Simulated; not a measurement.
Q: InAs (wurtzite, P6_3mc) is relaxed with plane-wave PAW PBE. What lattice parameters of the conventional cell result?

A: a = 4.366 Å, c = 7.171 Å.

Q: Is it a metal or does it have a gap at this level?

A: No gap at this level.

The workflow started from a Materials Project entry (that database holds measured and hypothetical structures alike); the Crystallography Open Database copy checked does not list it. It is not the phase usual at ambient conditions (space group No. 216). The cell was relaxed with PBE under the symmetry of its start; whether a distortion lowers the energy is not shown. Spin–orbit coupling is left out wherever it is not named.

Potentials: the later of the program's two PAW sets.
